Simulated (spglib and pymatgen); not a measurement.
```cif
data_Cu2O4Sc2
_chemical_formula_sum 'Sc2 Cu2 O4'
_space_group_name_H-M_alt 'P63/mmc'
_space_group_IT_number 194
_space_group_name_Hall '-P 6c 2c'
_cell_length_a 3.22138
_cell_length_b 3.22138
_cell_length_c 11.38010
_cell_angle_alpha 90.000
_cell_angle_beta 90.000
_cell_angle_gamma 120.000
loop_
_atom_site_label
_atom_site_type_symbol
_atom_site_symmetry_multiplicity
_atom_site_Wyckoff_symbol
_atom_site_fract_x
_atom_site_fract_y
_atom_site_fract_z
_atom_site_occupancy
Sc1 Sc 2 a 0.00000 0.00000 0.00000 1
Cu1 Cu 2 c 0.33333 0.66667 0.25000 1
O1 O 4 f 0.33333 0.66667 0.08966 1
```

### Question
Do the factor-group analysis of the Γ-point phonons.

### Answer
Point group 6/mmm, 8 atoms in the primitive cell, 24 modes. Γ = A1g + 2B1g + E1g + 2E2g + 3A2u + 2B2u + 3E1u + 2E2u. Acoustic: A2u + E1u. IR active: 2A2u + 2E1u. Raman active: A1g + E1g + 2E2g. Silent: 2B1g + 2B2u + 2E2u. (Labels as in phonopy's character tables, standard setting.)

Coordinates from mp-3642 of the Materials Project (computed, not measured). Analysis: spglib and pymatgen, 0.01 Å.
